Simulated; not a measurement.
Data:

Relaxed Bi₂Se₃ (Bi2Te3 type, space group R-3m):

```xyz
5
Lattice="2.0408 1.1782 9.2214 -2.0408 1.1782 9.2214 0.0000 -2.3565 9.2214" Properties=species:S:1:pos:R:3 pbc="T T T"
Bi     0.0000     0.0000    11.1170
Bi     0.0000     0.0000    16.5470
Se     0.0000     0.0000     0.0000
Se     0.0000     0.0000     5.7490
Se     0.0000     0.0000    21.9151
```

In this cell atom 1 (Bi, nearest neighbour Se at 2.835 Å; its periodic images, 4.08 Å or more away, move with it) is moved by s along Cartesian [111], unit vector (0.577, 0.577, 0.577); all other atoms and the cell stay fixed.

All values below come from PBEsol-D3(BJ) (plane waves to 420 eV, PAW, scalar-relativistic). k mesh 8×8×8 (Γ-centred), Fermi-Dirac smearing 0.05 eV. E stands for the smeared free energy. With partly filled bands, energies and forces of such displacements shift with the k mesh and the smearing. At this level undisplaced Bi2Se3 has a gap of only 0.03 eV, at Γ, which is less than the smearing width, so the band edges are partly filled. Bi2Se3 was relaxed with its symmetry unable to fall. Spin-orbit coupling is left out, though Bi is heavy. The PAW data are the program's earlier set. ΔE is measured from the undisplaced structure.

The scan covers s from -0.570 to 0.570 Å in 11 points.

Task: Is this a single well or a double well?

Result: A single well with its minimum at or next to zero displacement.

Task: Is the energy the same for displacements of ±0.570 Å, and if not, which side lies higher?

Result: Not even: the positive side lies higher at ±0.570 Å. With its periodic images moving along, the atom's site symmetry in this cell is 3m.

Task: What is the energy change at s = 0.570 Å?

Result: 1076 meV/cell.

Task: What is the force constant k = d²E/ds² of this move at s = 0?

Result: 5.30 eV/Å².

(A displaced cell: forces are minus the slopes of the energy, force constants its curvatures, and phonons follow from these.)
